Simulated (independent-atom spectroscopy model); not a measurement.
Simulated: angle-resolved photoelectron peak ratio of a uniform film on a substrate, with effective attenuation lengths from TPP-2M inelastic mean free paths (nominal band gaps) corrected for elastic scattering by the single-scattering albedo, Dirac-Hartree-Slater cross sections, magic-angle geometry in the dipole approximation. Angles are from the surface normal. Film C (2.16 g/cm³) on Si (2.33 g/cm³), photon energy 9251.7 eV, peaks C 1s (film) and Si 1s (substrate).

Attenuation lengths: 16.0 nm for the film peak in the film, 13.6 nm for the substrate peak in the film and 12.1 nm in the substrate.

**Question.** The model is R = R∞·[1 − exp(−d/(L_f cos θ))]/exp(−d/(L_s cos θ)), with L_f and L_s the lengths of the film and substrate peaks in the film, and R∞ = 0.08003 the ratio of the two bulk signals. How thick is the film?

```csv
emission angle (°),film/substrate ratio
0,0.00631
10,0.00641
20,0.00673
30,0.00734
40,0.00836
45,0.00911
50,0.0101
55,0.0114
```

**Answer.** d = 1.2 nm. At normal emission 1 − exp(−d/L_f) = 0.0722 and exp(−d/L_s) = 0.915, which gives R ≈ 0.00631.
